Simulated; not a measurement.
Property card for LiC₈

LiC$_{8}$:
```
CELL_PARAMETERS angstrom
      4.96963     0.00000     0.00000
     -2.48481     4.30382     0.00000
      0.00000     0.00000     3.60552
ATOMIC_POSITIONS crystal
  C  0.16763 0.33525 0.00000
  C  0.16763 0.83237 0.00000
  C  0.66667 0.33333 0.00000
  C  0.66475 0.83237 0.00000
  C  0.33525 0.16763 0.00000
  C  0.33333 0.66667 0.00000
  C  0.83237 0.16763 0.00000
  C  0.83237 0.66475 0.00000
  Li 0.00000 0.00000 0.50000
```

Space group P6/mmm (No. 191); conventional cell a = b = 4.9696 Å, c = 3.6055 Å, α = β = 90.00°, γ = 120.00°.

Method: PBE+D3(BJ) in a plane-wave PAW code. Structure relaxed to zero pressure with the same functional. Other levels are named where they apply.

**Cell and energy**

```
Item                                                        Result
-----------------------------------------------------  -----------
Volume per atom                                            8.57 Å³
Density                                                 2.22 g/cm³
Formation energy from the elements (no fitted shifts)  -2 meV/atom
```

**Electronic structure**

```
Quantity                                                                     Value
------------------------------------  --------------------------------------------
Electronic character                                             metallic (no gap)
Density of states at the Fermi level  0.15 states/eV per atom (mean over ±0.08 eV)
```

**Mechanics**

```
Item                                                                                      Value
-------------------------------------  --------------------------------------------------------
Bulk modulus (Birch–Murnaghan fit)                                                     54.5 GPa
Pressure derivative B′                                                                      6.5
Elastic constants (relaxed ions, GPa)  C11 = 956, C12 = 154, C13 = -1.8, C33 = 58.8, C44 = 14.1
Mechanical stability                                     stable (all eigenvalues of C positive)
```

**Phonons**

```
Item                                           Result
-----------------------------  ----------------------
Highest zone-centre frequency               1386 cm⁻¹
Zone-centre stability          no imaginary mode at Γ
```

The cell is a constructed one: a structure type filled with these elements; neither database checked (COD, Materials Project) lists it. Whether it is the stable phase at ambient conditions was not checked. The cell was relaxed with PBE+D3(BJ) under the symmetry of its start. As this level gives no gap, shear constants depend on the k-mesh and smearing (Fermi–Dirac, 0.1 eV here). As this level gives no gap, phonon frequencies hold no LO–TO term and depend on the k-mesh and smearing (Fermi–Dirac, 0.1 eV here). The references are the lowest solids computed at this level, not always the standard phases.

Potentials: the later of the program's two PAW sets.
